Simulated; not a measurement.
Ti:
```yaml
crystal:
  lattice:
    - [5.08701, 0.00000, 0.00000]
    - [0.00000, 5.08701, 0.00000]
    - [0.00000, 0.00000, 26.00000]
  atoms:
    - { symbol: Ti, position: [0.17957, 0.67957, 0.50000] }
    - { symbol: Ti, position: [0.82043, 0.32043, 0.50000] }
    - { symbol: Ti, position: [0.32043, 0.17957, 0.50000] }
    - { symbol: Ti, position: [0.67957, 0.82043, 0.50000] }
```
The layer is periodic in x and y and isolated along z.

Relaxed with PBE.

Problem. All from PBE in a plane-wave PAW code, unless another level is named. Give the electronic character.

Solution. metallic.

Problem. Predict the work function.

Solution. 4.27 eV.

Space group P4/mbm. The layer was typed in or built on a layer type; whether it exists free-standing was not checked. It is flat by the symmetry kept. Symmetry was held in the PBE relaxation; its stability against distortions is not shown here. The run is not spin-polarised.

Potentials: the later of the program's two PAW sets.
